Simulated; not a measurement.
Relaxed-ion elastic tensor of SrTe (rock salt, space group No. 225) in GPa (Voigt order), plane-wave PAW r²SCAN; density 4.74 g/cm³, 37.70 Å³ per atom.

|  | 1 | 2 | 3 | 4 | 5 | 6 |
|---|---|---|---|---|---|---|
| 1 | 82.4 | 11.2 | 11.2 | 0.0 | 0.0 | 0.0 |
| 2 | 11.2 | 82.4 | 11.2 | 0.0 | 0.0 | 0.0 |
| 3 | 11.2 | 11.2 | 82.4 | 0.0 | 0.0 | 0.0 |
| 4 | 0.0 | 0.0 | 0.0 | 16.3 | 0.0 | 0.0 |
| 5 | 0.0 | 0.0 | 0.0 | 0.0 | 16.3 | 0.0 |
| 6 | 0.0 | 0.0 | 0.0 | 0.0 | 0.0 | 16.3 |

Question: Is the crystal mechanically stable?

Answer: Yes: the smallest eigenvalue of C is 16.3 GPa.

Question: Work out the Voigt, Reuss and Hill averages.

Answer: K_V = 35.0, K_R = 35.0, K_H = 35.0; G_V = 24.0, G_R = 20.9, G_H = 22.5 GPa.

Question: Give Young's modulus, Poisson's ratio, Pugh's ratio and the universal anisotropy index.

Answer: E = 9KG/(3K + G) = 55.5 GPa; ν = 0.24; K/G = 1.56 (brittle by the Pugh limit of 1.75); A_U = 5G_V/G_R + K_V/K_R − 6 = 0.76.

Question: Estimate the sound speeds and the Debye temperature.

Answer: v_l = √((K + 4G/3)/ρ) = 3700 m/s, v_t = √(G/ρ) = 2180 m/s, mean 2410 m/s; Θ = (h/k)(3n/4πV)^(1/3) v_m = 214 K.

Question: Give the Zener ratio and Young's modulus along [100], [110] and [111].

Answer: A = 2C44/(C11 − C12) = 0.46; 1/E = S11 − 2(S11 − S12 − S44/2)Γ with Γ = 0, 1/4, 1/3 gives 79.7, 48.1, 42.4 GPa.

Space group Fm-3m (rock salt). The r²SCAN relaxation kept the symmetry of its start; of distortions, only those at the zone centre were tested. Scalar-relativistic: spin–orbit coupling is off unless named, which matters more the heavier the elements.

Potentials: the later of the program's two PAW sets.
